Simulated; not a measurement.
Input:

Starting cell, NbN (rock salt):

```yaml
crystal:
  lattice:
    - [0.00000, 4.42125, 4.42125]
    - [2.21063, 2.21063, 4.42125]
    - [2.21063, 2.21063, 0.00000]
  atoms:
    - { symbol: N, position: [0.00000, 0.00000, 0.00000] }
    - { symbol: N, position: [0.50000, 0.00000, 0.00000] }
    - { symbol: Nb, position: [0.00000, 0.50000, 0.50000] }
    - { symbol: Nb, position: [0.50000, 0.50000, 0.50000] }
```

The atoms are displaced by Q × the pattern below (from a DFPT mode at X = (0.5, 0.5, 0.0), largest move 1; Q in Å), at fixed cell. It is one choice among 2 degenerate patterns. (q is in reciprocal vectors of the primitive cell; the cell shown is doubled to hold the pattern.)

```csv
atom,x,y,z
N1,0.000,-0.955,0.000
N2,0.000,0.955,0.000
Nb3,0.000,1.000,0.000
Nb4,0.000,-1.000,0.000
```

Method: PBE (plane waves to 420 eV, PAW, scalar-relativistic). k mesh 18×18×18 (Γ-centred), Fermi-Dirac smearing 0.05 eV. E stands for the smeared free energy. With partly filled bands, energies and forces of such displacements shift with the k mesh and the smearing. NbN is run without spin polarisation. NbN was relaxed with its symmetry unable to fall. This is a high-temperature form of NbN. ΔE is measured from the undisplaced structure.

The scan covers Q from -0.275 to 0.275 Å in 13 points.

Task: Which space group does the distorted structure have?

Result: Cmcm (No. 63), lowered from Fm-3m.

Task: Is this a single well or a double well?

Result: A double well: the undisplaced structure is a maximum between two minima.

Task: What is the energy change at Q = 0.275 Å?

Result: 387 meV/cell.

Task: By a smooth curve, how deep is the well, measured from the undisplaced structure?

Result: 36 meV/cell, cell held fixed.

Task: By a smooth curve through the points, how far does the most displaced atom move to reach the deepest minimum?

Result: 0.115 Å from zero.

(For displaced atoms, the force is minus the slope of the energy, and its curvature is a force constant, which sets phonon frequencies.)
